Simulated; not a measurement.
With r²SCAN (plane waves, PAW), AlN in the rock salt structure (Fm-3m) relaxes to a = 4.037 Å. Al has 6 nearest neighbours from 2.02 Å (octahedral); N has 6 nearest neighbours from 2.02 Å (octahedral). Its formation energy from the elements is -1.46 eV/atom, with no fitted shifts.

It is gapped at this level: 5.52 eV (indirect). The valence maximum lies at Γ and the conduction minimum at X (3 equivalent valleys). HSE06 on the same cell gives 6.09 eV. Electrons at the band edge weigh 0.34, 0.34, 0.57 mₑ (principal values).

The bulk modulus is 276 GPa. The relaxed-ion elastic constants in GPa are C11 = 469, C12 = 180, C44 = 339. The elastic constants imply a Debye temperature near 1240 K. Bader charges are Al +2.54, N -2.54 e.

This is a known high-pressure phase of the composition, computed here at zero pressure and temperature. The cell was relaxed with r²SCAN under the symmetry of its start; whether a distortion lowers the energy is not shown. The volume moved by -17 % from the start of the relaxation. The references are the lowest solids computed at this level, not always the standard phases (solids in place of the gases).

Potentials: the earlier of the program's two PAW sets. The files were generated under PBE; for other functionals the program regenerates the frozen cores, and for LDA and PBEsol the local potential too.
